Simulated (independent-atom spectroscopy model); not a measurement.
X-ray fluorescence of Al₂Os

Material: Al₂Os, density 9.809 g/cm³ (from a DFT-relaxed cell). Simulated primary fluorescence of a thick homogeneous sample (Sherman equation, xraylib cascade cross sections); no secondary enhancement or detector response. Only a fixed set of main lines is modelled (Kα, Kβ; from Sc Lℓ, Lη, Lα, Lβ1-4,6,15, Lγ1-3; from Gd Mα and Mβ, which are rough), and Siegbahn partners within 80 eV are merged at their weighted mean. Lines under 1 keV or 0.3 % are left out.

Conditions: 17.479 keV photons, incidence 90°, take-off 30° from the surface.

| energy (keV) | assignment | relative intensity | depth (μm) |
| --- | --- | --- | --- |
| 1.909 | Os Mα1,2 | 1.7 | 0.35 |
| 1.977 | Os Mβ | 0.48 | 0.30 |
| 7.822 | Os Lℓ | 3.7 | 2.5 |
| 8.904 | Os Lα1,2 | 100.0 | 3.3 |
| 9.336 | Os Lη | 1.8 | 3.6 |
| 10.176 | Os Lβ4 | 9.0 | 4.2 |
| 10.217 | Os Lβ6 | 1.5 | 4.2 |
| 10.354 | Os Lβ1 | 80.1 | 4.3 |
| 10.511 | Os Lβ3 | 11.5 | 4.4 |
| 10.596 | Os Lβ2,15 | 24.7 | 4.5 |
| 12.096 | Os Lγ1 | 10.9 | 3.0 |
| 12.466 | Os Lγ2,3 | 3.1 | 2.5 |

The depth is the 1/e sampling depth of each line in this geometry.

No peak is listed for Al: its lines are not excited, lie outside the range or fall under the cut.
